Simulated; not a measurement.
## LiBiCl2: balancing the decomposition

Theory: DFT PBE, scalar-relativistic, plane waves, PAW. Settings: cutoff 420 eV, Γ-centred meshes spaced at most about 0.3 Å⁻¹, and about 0.25 Å⁻¹ or finer for metals (2π included), Gaussian smearing. No spin polarisation.

Formation energies are uncorrected and refer to the elements' standard structures at the same level (Cl₂ as a molecule).

All energies are static (0 K, no zero-point motion). Weakly bound directions are ill-defined at this level, which has no dispersion term (BiCl3 Pnma). These runs have no spin–orbit coupling, which can matter for Bi.

A trial structure of LiBiCl2 (reached from: perovskite family, infinite layers; relaxed: space group P4/mmm (No. 123), a = 5.213 Å, c = 3.688 Å) has a formation energy of -0.726 eV/atom. At its composition the lowest mixture among the elements and 4 reference phases computed alike (known compounds that weren't computed, and may change it: Bi6Cl7) consists of these:

| phase | source | ΔE_f (eV/atom) |
| --- | --- | --- |
| Bi (solid) | element | 0.000 |
| BiCl3 (Pnma) | Materials Project | -0.989 |
| LiCl (P6_3mc) | Materials Project | -1.878 |

Question: Write the balanced decomposition and find its energy per atom, per formula unit and per mole of formula units.

Answer: Balancing Li, Bi and Cl gives 3 LiBiCl2 → 2 Bi + BiCl3 + 3 LiCl. The left side holds 12 atoms, and the products take 2/12 (Bi), 4/12 (BiCl3) and 6/12 (LiCl) of them. The mixture therefore lies at 2/12 × (0.000) + 4/12 × (-0.989) + 6/12 × (-1.878) = -1.269 eV/atom. The reaction energy is -1.269 − (-0.726) = -0.543 eV/atom. Times 4 atoms that is -2.172 eV per LiBiCl2, and times 96.485 it is -210 kJ per mole of LiBiCl2. Decomposition is downhill, so the trial structure is unstable against this mixture.
